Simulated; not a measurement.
## How the vibrations of YSb change with volume

Method: DFT PBEsol, scalar-relativistic, plane waves, PAW. Cutoff 420 eV, 12×12×12 k-points (Γ-centred), Fermi-Dirac smearing of 0.15 eV. No spin polarisation. Phonons by linear response, acoustic sum rule imposed.

Relaxed structure:
```cif
data_structure
_symmetry_space_group_name_H-M 'P 1'
_symmetry_Int_Tables_number 1
_cell_length_a 4.3250
_cell_length_b 4.3250
_cell_length_c 4.3250
_cell_angle_alpha 60.000
_cell_angle_beta 60.000
_cell_angle_gamma 60.000
_cell_volume 57.20
loop_
_atom_site_label
_atom_site_type_symbol
_atom_site_fract_x
_atom_site_fract_y
_atom_site_fract_z
_atom_site_occupancy
Y1 Y 0.50000 0.50000 0.50000 1
Sb1 Sb 0.00000 0.00000 0.00000 1
```

In a metal, frequencies depend on the k mesh and the smearing, soft modes most.


Problem. Give the optical frequencies at Γ (cm⁻¹) at the three volumes and the mode Grüneisen parameters.

Solution.
| 0.98 V | V | 1.02 V | γ | degeneracy |
| --- | --- | --- | --- | --- |
| 176 | 170 | 163 | 1.93 | 3 |

Problem. What pressures hold the two strained cells, and what bulk modulus follows?

Solution. 1.38 GPa at 0.98 V and -1.25 GPa at 1.02 V, so B = −dP/d ln V ≈ 66 GPa.

Wall time of the runs, where recorded: PBEsol single point (2 runs, 2 atoms), 4 to 4.1 s each; PBEsol cell relaxation (2 atoms), 16 s; PBEsol phonon run (3 runs), 43 to 44 s each. They ran on one thread of Arm Neoverse V1. The times give a sense of scale, and aren't a controlled comparison. The hosts were shared, so the times are rough. The program was a development build.
